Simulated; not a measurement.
Data:

CaF₂:
```cif
data_Ca4F8
_chemical_formula_sum 'Ca4 F8'
_space_group_name_H-M_alt 'P 1'
_space_group_IT_number 1
_cell_length_a 5.90404
_cell_length_b 3.56430
_cell_length_c 6.95259
_cell_angle_alpha 90.000
_cell_angle_beta 90.000
_cell_angle_gamma 90.000
loop_
_space_group_symop_operation_xyz
  'x, y, z'
loop_
_atom_site_label
_atom_site_type_symbol
_atom_site_fract_x
_atom_site_fract_y
_atom_site_fract_z
_atom_site_occupancy
Ca1 Ca 0.25051 0.25000 0.89164 1
Ca2 Ca 0.74949 0.75000 0.10836 1
Ca3 Ca 0.24949 0.75000 0.39164 1
Ca4 Ca 0.75051 0.25000 0.60836 1
F1 F 0.48169 0.25000 0.16272 1
F2 F 0.51831 0.75000 0.83728 1
F3 F 0.01831 0.75000 0.66272 1
F4 F 0.98169 0.25000 0.33728 1
F5 F 0.64205 0.75000 0.42430 1
F6 F 0.35795 0.25000 0.57570 1
F7 F 0.85795 0.25000 0.92430 1
F8 F 0.14205 0.75000 0.07570 1
```

This is the PBEsol-relaxed structure.

### Question
All from plane-wave PAW PBEsol, unless another level is named. Give the electron effective mass.

### Answer
0.52, 0.52, 0.56 mₑ (principal values).

### Question
Next, the HSE06 gap on the PBEsol cell?

### Answer
10.09 eV.

### Question
Give the band gap.

### Answer
7.71 eV (direct).

### Question
Next, the weight of the conduction-edge state by species (Voronoi cells)?

### Answer
F 69 %, Ca 31 %.

### Question
Predict the valence-band maximum.

### Answer
at Γ.

### Question
And the weight of the valence-edge state by species (Voronoi cells)?

### Answer
F 98 %.

Space group Pnma. The workflow started from a Materials Project entry (that database holds measured and hypothetical structures alike); the Crystallography Open Database copy checked does not list it. It is not the phase usual at ambient conditions (space group No. 225). Symmetry was held in the PBEsol relaxation; whether a distortion lowers the energy is not shown.

Potentials: the later of the program's two PAW sets.
